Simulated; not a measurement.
The relaxed structure here is a generated cell of Y2Si: the first start was made by a random draw of sites in a space group, and the end was not matched to a known phase here, so it may be hypothetical.

A relaxed structure of Y₂Si. Space group Fm-3m (No. 225), AFLOW prototype AB2_cF12_225_a_c (C1, as in CaF2). Level of theory: r2SCAN (plane waves to 500 eV, PAW, scalar-relativistic).

Space group Fm-3m (No. 225); a = b = c = 6.858 Å, α = β = γ = 90.00°

```csv
atom,site,symmetry,x,y,z
Si,4a,m-3m,0.0000,0.0000,0.0000
Y,8c,-43m,0.2500,0.2500,0.2500
```
(The calculation used a cell of 3 atoms; values per cell refer to that cell.)

```yaml
volume_per_atom: 26.88 Å³
band_gap: zero (metallic)
Density of states at the Fermi level: about 0.75 states/eV/atom (0.05 eV Fermi–Dirac broadening, 12×12×12 k-mesh)
shortest_distances: Si–Y 2.97 Å; Y–Y 3.43 Å
k-mesh: 12×12×12
```

The run was not spin-polarised, so magnetic states were not tried.

The run could not lose the symmetry of its start, so the end can be a saddle point.
